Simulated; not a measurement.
## Relaxing Ti2Ru

These are results of DFT r2SCAN, scalar-relativistic, plane waves, PAW, not measurements. (500 eV cutoff, 12×12×8 k-mesh, Gaussian smearing of 0.10 eV, no spin polarisation)

What was changed in Ti2Sn: Sn → Ru on all its sites, cell and atoms relaxed.

Command:

```bash
dft run input.yaml --threads 1 --pin off --max-ram 2560MiB --backend cpu --events-out ev --progress --plain --runs-dir out
```

Input:

```yaml
crystal:
  lattice:
    - [4.6700954039, 0.0, 0.0]
    - [-2.3350477019, 4.0444212579, 0.0]
    - [0.0, 0.0, 4.8883566918]
  atoms:
    - { symbol: Ti, position: [0.3333333333, 0.6666666667, 0.75] }
    - { symbol: Ti, position: [0.6666666667, 0.3333333333, 0.25] }
    - { symbol: Ti, position: [0.0, 0.0, 0.0] }
    - { symbol: Ti, position: [0.0, 0.0, 0.5] }
    - { symbol: Ru, position: [0.3333333333, 0.6666666667, 0.25] }
    - { symbol: Ru, position: [0.6666666667, 0.3333333333, 0.75] }
basis:
  ecutwfc: 500
kpoints:
  mp_grid: { grid: [12, 12, 8] }
hamiltonian:
  xc: r2scan
scf:
  occupations: { method: gaussian, width: 0.1 }
output:
  forces: true
  stress: true
  eigenvalues: true
relax:
  adjacent_minimum: "off"
  f_tol: 0.01
  max_steps: 60
  cell: { stress_tol: 0.1 }
```

F is the free energy. Steps run on the plane waves of an earlier cell, but the last one, and at times one on the way, on a freshly chosen basis, so a repeated geometry can differ a little in energy.

Steps:

```
step F − F(1) (eV) largest force component (eV/Å) V (Å³/atom) P (GPa)
   1         0.0000                           0.000       15.388    -0.07
   2        -0.0022                           0.000       15.312     0.74
   3        -0.0033                           0.000       15.348     0.33
   4        -0.0036                           0.000       15.376     0.00
   5        -0.0035                           0.000       15.376     0.00
```

Relaxed structure:

```
CELL_PARAMETERS angstrom
4.65226 0.00000 0.00000
-2.32613 4.02898 0.00000
0.00000 0.00000 4.92200
ATOMIC_POSITIONS crystal
Ti 0.33333 0.66667 0.75000
Ti 0.66667 0.33333 0.25000
Ti 0.00000 0.00000 0.00000
Ti 0.00000 0.00000 0.50000
Ru 0.33333 0.66667 0.25000
Ru 0.66667 0.33333 0.75000
```

Symmetry: P6_3/mmc, No. 194, hexagonal system. The conventional cell has a = 4.652 Å, b = 4.652 Å, c = 4.922 Å, α = 90.00°, β = 90.00°, γ = 120.00°. Ti (site symmetry -6m2) has 5 Ru at 2.46 to 2.69 Å as nearest neighbours. Around Ti (site symmetry -3m) lie 2 Ti at 2.46 Å. Around Ru (site symmetry -6m2) lie 5 Ti at 2.46 to 2.69 Å.

The run converged. Time: 5 min on 1 thread of Arm Neoverse V1, on a shared host, peak memory 0.84 GiB.